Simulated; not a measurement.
Nb:
```yaml
crystal:
  lattice:
    - [1.65087, 2.33529, 0.00000]
    - [-1.65087, 2.33529, 0.00000]
    - [-1.65049, 0.00000, 2.33482]
  atoms:
    - { symbol: Nb, position: [0.00000, 0.00000, 0.00000] }
```

Relaxed with r²SCAN. Special points in fractions of this cell's reciprocal vectors: Γ (0.000, 0.000, 0.000); Y (0.500, 0.500, 0.000); M (0.500, 0.500, 0.500); A (0.000, 0.000, 0.500); L2 (0.000, 0.500, 0.500); V2 (0.000, 0.500, 0.000).

Question: List the band energies nearest the Fermi level at these points for r²SCAN (plane waves, PAW).

Answer: In eV from the Fermi level; about four levels below and three above (degenerate sets whole), none deeper than 8.9 eV; … stands for higher levels left out; points with the same levels are listed once.

```tsv
k	below	above
Γ	-6.26	0.45 0.45 0.46
Y	-3.89 -1.70	2.27 3.59 …
M	-3.88 -3.88	…
L2	-3.89 -1.70	2.28 3.60 …
V2	-3.89 -1.70	2.27 3.60 …
```

Space group Im-3m (bcc (W type)). The cell was relaxed with r²SCAN under the symmetry of its start. No spin polarisation was allowed. Point labels and valley counts follow the cell and symmetry of the run, lower than the named group. Spin–orbit coupling is left out wherever it is not named.

Potentials: the later of the program's two PAW sets.
